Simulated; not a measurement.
## One compound in many structure types

A short materials screen. Relaxing one composition in several structure types shows which are competitive, which pressure would favour, and how volume and gap change with structure.

The reference row is WSi2, MoSi2 or CaC2 type. The reference is the lowest phase computed, which need not be the stable form in nature.

Methods, by column: energy: PBE, total energy at 0 K with the change to a 700 eV cutoff added (comparable within one formula alone); volume per atom: PBE, relaxed cell; gap: PBE; bulk modulus: PBE, equation-of-state fit.

The figures follow from the printed values by these rules: ΔE = E − E_ref; ΔV = V − V_ref; temperature scale ΔE/k_B = 11.605 K/meV × ΔE.

```
crystal                              E (eV/atom)  V (Å³/atom)  gap (eV)  B₀ (GPa)  ΔE (meV/atom)  ΔV (Å³/atom)  ΔE/k_B (K)
-----------------------------------  -----------  -----------  --------  --------  -------------  ------------  ----------
WSi2, AlB2 type, P6/mmm                −3885.141        14.12      0.00       180            680          0.45        7900
WSi2, Al2Cu type, I4/mcm               −3885.488        15.56      0.00       183          333.0          1.89        3900
WSi2, C54 type, Fddd                   −3885.699        13.64      0.00         –          122.0         −0.03        1400
WSi2, C49 type, Cmcm                   −3885.410        15.06      0.00       133          411.0          1.39        4800
WSi2, MoSi2 or CaC2 type, reference    −3885.821        13.67      0.00       217            0.0          0.00           0
```

Model phases, started by placing the elements on a structure type or from a typed cell, with no claim that they are known: WSi2, AlB2 type, P6/mmm; WSi2, Al2Cu type, I4/mcm; WSi2, C54 type, Fddd; WSi2, C49 type, Cmcm. No gap (0.00) means none at this level, which can close a small real gap. Spin–orbit coupling is left out unless named.

Arithmetic for WSi2, C54 type, Fddd:

ΔE = 1000 × (−3885.699 − (−3885.821)) = 122.0 meV/atom; ΔV = 13.64 − 13.67 = −0.03 Å³/atom; ΔE/k_B: 11.605 × 122.0 = 1400 K.

In order of ΔE, lowest first: WSi2, MoSi2 or CaC2 type (0.0 ± 5.0), WSi2, C54 type, Fddd (122.0 ± 5.0), WSi2, Al2Cu type, I4/mcm (333.0 ± 5.0), WSi2, C49 type, Cmcm (411.0 ± 5.0), WSi2, AlB2 type, P6/mmm (680 ± 5.0). The ± follows from allowances picked for this note (energy 0.004 eV/atom, 3 meV/atom on the figure itself), carried to first order and added in quadrature, each row's own inputs moving alone; ≈ joins neighbours closer than their two ± added in quadrature.

No row is clearly denser than the reference, so pressure favours none of them.

Vibrational free energy is left out, and phases that were not computed could lie lower. Rows are a sample of the computed phases of this formula. Limits of the draw: a spread of over 30 meV/atom, none over 0.9 eV/atom above the reference, within 8 meV/atom of the lowest or within 3 meV/atom of a neighbour. As a rule kept out of such tables: 4f compounds, open-shell compounds run without a Hubbard term, cells found unstable in the tests at hand, cells close to a higher symmetry, and runs set to a pressure or over 12 % in volume from the crystal's fullest run. A dash marks a value that is not given here.
